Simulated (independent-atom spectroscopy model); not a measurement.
## X-ray reflectivity of Nb₂O₅ / Co / GaAs / SrTiO₃

Simulated: specular X-ray reflectivity by Parratt recursion with Névot-Croce roughness and Henke factors; no beam divergence or background; θ is the grazing angle of incidence, not 2θ. Photon energy 8047.8 eV; layers from the top.

```
 layer  density (g/cm³)  thickness (nm)  roughness of its top (nm)
 Nb₂O₅             4.13            14.5                       0.72
    Co             8.49            6.63                       0.49
  GaAs             5.06            1.83                       0.61
SrTiO₃             5.12       substrate                       0.61
```

```
θ (°)  log₁₀ R
 0.09    -0.01
 0.13    -0.02
 0.17    -0.03
 0.21    -0.04
 0.25    -0.06
 0.29    -0.13
 0.33    -0.59
 0.37    -1.22
 0.41    -0.81
 0.45    -0.90
 0.49    -1.30
 0.53    -2.05
 0.57    -2.12
 0.61    -1.88
 0.65    -1.97
 0.69    -2.35
 0.73    -2.98
 0.77    -3.34
 0.81    -3.44
 0.85    -4.41
 0.89    -3.74
 0.93    -3.04
 0.97    -2.83
 1.01    -2.89
 1.05    -3.19
 1.09    -3.72
 1.13    -3.78
 1.17    -3.49
 1.21    -3.45
 1.25    -3.64
 1.29    -4.09
 1.33    -4.83
 1.37    -5.23
 1.41    -5.42
 1.45    -6.68
 1.49    -4.87
 1.53    -4.38
 1.57    -4.22
 1.61    -4.27
 1.65    -4.51
```

The reflectivity stays below one half from 0.33° on. Away from its ends the grid shows 5 minima deeper than 0.02 in log₁₀ R, and log₁₀ R is -4.5 at 1.65°.
